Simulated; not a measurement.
Interlayer sliding in a free bilayer taken from bulk TiS2 (CdI2 type): the upper half of the atoms below is shifted in the plane.

```
CELL_PARAMETERS angstrom
      3.36059     0.00000     0.00000
      1.68029     2.91036     0.00000
      0.00000     0.00000    23.37827
ATOMIC_POSITIONS crystal
  S  0.66667 0.66667 0.31939
  Ti 0.00000 0.00000 0.38086
  S  0.33333 0.33333 0.44192
  S  0.66667 0.66667 0.55808
  Ti 0.00000 0.00000 0.61914
  S  0.33333 0.33333 0.68061
```

In-plane vectors a = (3.361, 0.000) Å, b = (1.680, 2.910) Å, area 9.78 Å². The shift is s times the vector a (length 3.361 Å), so s = 1 restores the start. Atoms relax along the normal only. γ = [E(shift) − E(0)] / area.

Calculation: PBE-D3(BJ) (plane waves to 420 eV, PAW, scalar-relativistic). k mesh 16×16×1 (Γ-centred), Fermi-Dirac smearing 0.05 eV. E is the zero-smearing estimate. At this level the bands of TiS2 touch or barely overlap. TiS2 is run without spin polarisation. TiS2 was relaxed with its symmetry unable to fall. γ is measured from zero shift. The last digit holds for this mesh only.

```json
[
 {"s": "0.000", "γ (mJ/m²)": "0"},
 {"s": "0.083", "γ (mJ/m²)": "13"},
 {"s": "0.167", "γ (mJ/m²)": "44"},
 {"s": "0.250", "γ (mJ/m²)": "78"},
 {"s": "0.333", "γ (mJ/m²)": "104"},
 {"s": "0.417", "γ (mJ/m²)": "withheld"},
 {"s": "0.500", "γ (mJ/m²)": "126"},
 {"s": "0.583", "γ (mJ/m²)": "withheld"},
 {"s": "0.667", "γ (mJ/m²)": "104"},
 {"s": "0.750", "γ (mJ/m²)": "78"},
 {"s": "0.833", "γ (mJ/m²)": "44"},
 {"s": "0.917", "γ (mJ/m²)": "13"}
]
```

### Question
Fit a Fourier form (three harmonics of 1 − cos and sin) to the given rows and predict γ at s = 0.583.

### Answer
Least squares on the 10 given rows: γ = (62.0)·[1 − cos(2πs)] + (7.4)·[1 − cos(4πs)] + (1.0)·[1 − cos(6πs)], in mJ/m²; root-mean-square residual 0.1 mJ/m². At 0.583 the fit gives 120 mJ/m²; the calculation gives 121 mJ/m², so the interpolation is off by -1 (-0.8 %). 

(The slope of γ gives the shear force per area between the displaced halves; near zero shift its curvature is an elastic stiffness.)
